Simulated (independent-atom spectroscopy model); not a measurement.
X-ray reflectivity of IrO₂ / AlN / SiO₂

Calculated: specular X-ray reflectivity by Parratt recursion with Névot-Croce roughness and Henke factors; no beam divergence or background; θ is the grazing angle of incidence, not 2θ. Photon energy 8047.8 eV; layers from the top.

| layer | density (g/cm³) | thickness (nm) | roughness of its top (nm) |
| --- | --- | --- | --- |
| IrO₂ | 10.51 | 46.9 | 0.95 |
| AlN | 3.26 | 5.31 | 0.1 |
| SiO₂ | 2.2 | substrate | 0.89 |

(θ (°), log₁₀ R): (0.070, -0.01), (0.090, -0.02), (0.110, -0.02), (0.130, -0.02), (0.150, -0.03), (0.170, -0.03), (0.190, -0.04), (0.210, -0.04), (0.230, -0.05), (0.250, -0.05), (0.270, -0.06), (0.290, -0.07), (0.310, -0.08), (0.330, -0.09), (0.350, -0.11), (0.370, -0.13), (0.390, -0.18), (0.410, -0.28), (0.430, -0.51), (0.450, -0.76), (0.470, -0.91), (0.490, -1.08), (0.510, -1.36), (0.530, -1.24), (0.550, -1.52), (0.570, -1.79), (0.590, -1.54), (0.610, -1.71), (0.630, -2.26), (0.650, -1.93), (0.670, -1.82), (0.690, -2.24), (0.710, -2.67), (0.730, -2.11), (0.750, -2.11), (0.770, -2.71), (0.790, -2.95), (0.810, -2.33), (0.830, -2.36), (0.850, -3.03), (0.870, -3.33), (0.890, -2.58), (0.910, -2.57), (0.930, -3.16), (0.950, -3.94), (0.970, -2.88), (0.990, -2.77), (1.010, -3.19), (1.030, -5.86), (1.050, -3.26), (1.070, -2.99), (1.090, -3.22), (1.110, -4.39), (1.130, -3.77), (1.150, -3.25), (1.170, -3.29), (1.190, -3.88), (1.210, -4.53), (1.230, -3.57), (1.250, -3.42)

The reflectivity stays below one half from 0.43° on. Away from its ends the grid shows 10 minima deeper than 0.02 in log₁₀ R, and log₁₀ R is -3.4 at 1.25°.
